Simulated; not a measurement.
Au$_{2}$Rh:
```
CELL_PARAMETERS angstrom
      4.64152     0.00000     0.00000
     -2.32076     4.01967     0.00000
      0.00000     0.00000    26.00000
ATOMIC_POSITIONS crystal
  Au 0.33333 0.66667 0.50000
  Au 0.66667 0.33333 0.50000
  Rh 0.00000 0.00000 0.50000
```
The run is spin-polarised; directions of the spins, atom by atom: 0 0 ↑.
Free-standing layer in the xy plane with vacuum along z and no interaction between images.

Relaxed with r²SCAN+D4. Special points in fractions of this cell's reciprocal vectors: Γ (0.000, 0.000, 0.000); M (0.500, 0.000, 0.000); K (0.333, 0.333, 0.000).

Task: List the band energies nearest the Fermi level at these points for DFT-r²SCAN+D4 with PAW potentials.

Result: In eV from the Fermi level; about four levels below and three above (degenerate sets whole), none deeper than 8.9 eV; … stands for higher levels left out; points with the same levels are listed once.

```
k                            below           above
---  -----------------------------  --------------
Γ ↑        -2.43 -2.11 -0.96 -0.96     1.18 5.15 …
M ↑        -1.54 -1.32 -1.16 -0.32  0.01 2.63 4.84
K ↑  -1.22 -1.22 -0.78 -0.78 -0.54               …
Γ ↓        -1.85 -1.85 -0.55 -0.55  0.76 1.32 5.21
M ↓        -2.30 -1.28 -1.13 -0.67  0.52 0.76 0.80
K ↓        -1.61 -0.78 -0.78 -0.70  0.22 0.22 0.79
```

Space group P6/mmm. The layer was typed in or built on a layer type; whether it exists free-standing was not checked. It is flat by the symmetry kept. The r²SCAN+D4 relaxation kept the symmetry of its start; its stability against distortions is not shown here. Magnetic state: ferromagnetic, the only order run, not a proven ground state. The cell computed holds one magnetic atom, so no antiferromagnetic order was within reach. Other orbital occupations within this spin state were not tried. The pairwise dispersion correction was not fitted to metals. Scalar-relativistic: spin–orbit coupling is off unless named, which matters more the heavier the elements.

Potentials: the later of the program's two PAW sets.
